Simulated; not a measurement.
An input:

Input:
```yaml
crystal:
  lattice:
    - [3.0039673586, 0.0, 0.0]
    - [0.0, 3.0039673586, 0.0]
    - [0.0, 0.0, 3.0039673586]
  atoms:
    - { symbol: Al, position: [0.0, 0.0, 0.0] }
    - { symbol: Ru, position: [0.5, 0.5, 0.5] }
kpoints:
  mp_grid: { grid: [14, 14, 14] }
  band_path:
    path:
      - [[0.0, 0.0, 0.0], [0.0, 0.5, 0.0], [0.5, 0.5, 0.0], [0.0, 0.0, 0.0], [0.5, 0.5, 0.5], [0.0, 0.5, 0.0]]  # Γ-X-M-Γ-R-X
      - [[0.5, 0.5, 0.5], [0.5, 0.5, 0.0]]  # R-M
    npoints: 18
basis: { xc_grid: 2 }
hamiltonian:
  xc: pbe
  pseudopotentials: { kind: paw }
scf:
  n_extra_bands: 8
  convergence: { dr2_threshold: 0.0000000001 }
  occupations: { method: gaussian, width: 0.1 }
checkpoint: { write: metal.run }
output:
  forces: true
  stress: true
  eigenvalues: true
  cutoff_correction: 700 eV
  dos:
    e_range: [-15.0, 12.0]
    de: 0.05
    nscf_kmesh: { grid: [21, 21, 21] }
    projected: { site_lists: { cell: [Al, Ru] } }
```

Q: How many symmetry operations and irreducible k-points will the run report?

A: 48 operations, 120 of 2744 k-points.

Q: With a cutoff of 420 eV, how many plane waves at Γ?

A: 515.

It took roughly 12 core-seconds on shared server cores.

Space group Pm-3m (CsCl type). The cell was relaxed with PBE under the symmetry of its start. No spin polarisation was allowed.

Potentials: the later of the program's two PAW sets.

The program is a plane-wave DFT code.
